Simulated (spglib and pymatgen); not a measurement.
Ba2HfS4 in I4/mmm

```cif
data_Ba4Hf2S8
_chemical_formula_sum 'Ba4 Hf2 S8'
_space_group_name_H-M_alt 'I4/mmm'
_space_group_IT_number 139
_space_group_name_Hall '-I 4 2'
_cell_length_a 4.94718
_cell_length_b 4.94718
_cell_length_c 15.85301
_cell_angle_alpha 90.000
_cell_angle_beta 90.000
_cell_angle_gamma 90.000
loop_
_atom_site_label
_atom_site_type_symbol
_atom_site_symmetry_multiplicity
_atom_site_Wyckoff_symbol
_atom_site_fract_x
_atom_site_fract_y
_atom_site_fract_z
_atom_site_occupancy
Ba1 Ba 4 e 0.00000 0.00000 0.35780 1
Hf1 Hf 2 a 0.00000 0.00000 0.00000 1
S1 S 4 c 0.00000 0.50000 0.00000 1
S2 S 4 e 0.00000 0.00000 0.16136 1
```

How many optical modes are there at Γ, of which symmetry, and which show in IR and Raman spectra?

Point group 4/mmm, 7 atoms in the primitive cell, 21 modes. Γ = 2A1g + 2Eg + 4A2u + B2u + 5Eu. Acoustic: A2u + Eu. IR active: 3A2u + 4Eu. Raman active: 2A1g + 2Eg. Silent: B2u. (Labels as in phonopy's character tables, standard setting.)

Structure: Materials Project mp-9321, relaxed with DFT. Worked out with spglib and pymatgen to 0.01 Å.
